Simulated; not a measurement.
BaTiO3:
```yaml
crystal:
  lattice:
    - [3.92699, 0.00000, 0.00000]
    - [0.00000, 3.92699, 0.00000]
    - [0.00000, 0.00000, 3.97455]
  atoms:
    - { symbol: Ba, position: [0.50000, 0.50000, 0.57954] }
    - { symbol: Ti, position: [0.00000, 0.00000, 0.09173] }
    - { symbol: O, position: [0.00000, 0.50000, 0.06513] }
    - { symbol: O, position: [0.50000, 0.00000, 0.06513] }
    - { symbol: O, position: [0.00000, 0.00000, 0.55846] }
```

Cartesian axes are those of the cell as given.

Problem. Give the high-frequency dielectric tensor and the Born effective charge tensors of the independent atoms from DFPT, LDA (plane waves, PAW).

Solution. 
ε∞:
```
6.56  0.00  0.00
0.00  6.56  0.00
0.00  0.00  6.04
```
Z* of atom 1 (Ba), rows: field, columns: displacement, in e:
```
2.77  0.00  0.00
0.00  2.77  0.00
0.00  0.00  2.83
```
Z* of atom 2 (Ti), rows: field, columns: displacement, in e:
```
7.15  0.00  0.00
0.00  7.15  0.00
0.00  0.00  6.26
```
Z* of atom 3 (O), rows: field, columns: displacement, in e:
```
-2.17   0.00   0.00
 0.00  -5.66   0.00
 0.00   0.00  -2.03
```
Z* of atom 5 (O), rows: field, columns: displacement, in e:
```
-2.09   0.00   0.00
 0.00  -2.09   0.00
 0.00   0.00  -5.02
```

Space group P4mm. The cell was relaxed with LDA under the symmetry of its start. At this level the phase is dynamically unstable (imaginary phonons). The run is not spin-polarised. Scalar-relativistic: spin–orbit coupling is off unless named, which matters more the heavier the elements.

Potentials: the earlier of the program's two PAW sets. The files were generated under PBE; for other functionals the program regenerates the frozen cores, and for LDA and PBEsol the local potential too.
